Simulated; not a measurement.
Si$_{3}$N$_{4}$ in space group P6_3/m (No. 176; Si on 6h, N on 2d, N on 6h) at seven volumes, PBE (plane waves, PAW), shape and atoms relaxed at each. One row is withheld.

```json
[
 {"V (Å³/atom)": "9.673", "P (GPa)": "26.31", "gap on the k-mesh (eV)": "4.57"},
 {"V (Å³/atom)": "9.992", "P (GPa)": "16.26", "gap on the k-mesh (eV)": "4.48"},
 {"V (Å³/atom)": "10.311", "P (GPa)": "7.54", "gap on the k-mesh (eV)": "4.38"},
 {"V (Å³/atom)": "10.630", "P (GPa)": "0.00", "gap on the k-mesh (eV)": "4.28"},
 {"V (Å³/atom)": "10.949", "P (GPa)": "-6.53", "gap on the k-mesh (eV)": "4.17"},
 {"V (Å³/atom)": "11.268", "P (GPa)": "?", "gap on the k-mesh (eV)": "?"},
 {"V (Å³/atom)": "11.587", "P (GPa)": "-17.03", "gap on the k-mesh (eV)": "3.71"}
]
```

### Question
Fit the shown pressures and predict the withheld one.

### Answer
P = (3/2)B₀(x^(7/2) − x^(5/2))[1 + (3/4)(B′ − 4)(x − 1)] with x = (V₀/V)^(2/3). Least squares on the six rows gives V₀ = 10.630 Å³/atom, B₀ = 233 GPa, B′ = 3.81. At V = 11.268, x = 0.9619 and P = -12.15 GPa. The run itself gave -12.17 GPa.

### Question
Do the same for the gap.

### Answer
A parabola in y = ln(V/V₀) gives E_g = 4.28 + (-4.7)y + (-20)y² eV; at y = 0.0583 that is 3.94 eV. The run gave 4.02 eV, so one smooth curve does not hold; the edges may move to other bands or points.

Symmetry was held in the PBE relaxation.

Potentials: the earlier of the program's two PAW sets.
